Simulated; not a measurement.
ZnO:
```
CELL_PARAMETERS angstrom
      2.97911     0.00000     0.00000
     -1.48955     2.57998     0.00000
      0.00000     0.00000     5.14059
ATOMIC_POSITIONS crystal
  Zn 0.00000 0.00000 0.00000
  Zn 0.00000 0.00000 0.50000
  O  0.33333 0.66667 0.25000
  O  0.66667 0.33333 0.75000
```

Relaxed with HSE06.

Q: Give charges and volumes of the independent atoms from Bader basins, DFT-HSE06 with PAW potentials.

A: 

```json
[
 {"atom": "Zn1", "Bader charge (e)": "+1.33", "Bader volume (Å³)": "8.4"},
 {"atom": "O3", "Bader charge (e)": "-1.33", "Bader volume (Å³)": "11.3"}
]
```

Space group P6_3/mmc (NiAs type). The cell is a constructed one: a structure type filled with these elements; the Crystallography Open Database copy checked does not list it. It is not the phase usual at ambient conditions (space group No. 186). The cell was relaxed with HSE06 under the symmetry of its start; its stability against distortions is not shown here.

Potentials: the later of the program's two PAW sets.
